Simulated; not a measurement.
Input and command of a calculation (plane waves; scalar-relativistic PAW potentials unless the input names others):

```yaml
crystal:
  lattice:
    - [0.0, -3.1097084354, 3.1097084354]
    - [-3.1097084354, 3.1097084354, 0.0]
    - [-3.1386416478, -3.1386416478, -3.1386416478]
  atoms:
    - { symbol: Zn, position: [0.6666666667, 0.3333333333, 0.1475585457] }
    - { symbol: Zn, position: [0.3333333333, 0.6666666667, 0.8524414543] }
    - { symbol: Zn, position: [0.0, 0.0, 0.5] }
    - { symbol: Cu, position: [0.0, 0.0, 0.0] }
    - { symbol: Ag, position: [0.6666666667, 0.3333333333, 0.6600952954] }
    - { symbol: Ag, position: [0.3333333333, 0.6666666667, 0.3399047046] }
basis:
  ecutwfc: 420
kpoints:
  mp_grid: { grid: [12, 12, 8], kspacing: 0.3 }
hamiltonian:
  xc: pbe
scf:
  occupations: { method: gaussian, width: 0.1 }
  max_iter: 75
output:
  forces: true
  eigenvalues: true
  stress: true
```

```bash
dft run input.yaml --threads 1 --pin off --max-ram 2560MiB --backend cpu --events-out ev --progress --plain --runs-dir out
```

**Question.** What will the program do with this input?

**Answer.** The program refuses it, because of a mesh typed together with a spacing (kpoints.mp_grid.kspacing: not typed → 0.3). Without that key it is accepted.

Abridged log:
```
Error: invalid value for `kpoints.mp_grid.kspacing`: mutually exclusive with `grid` — set one or the other
```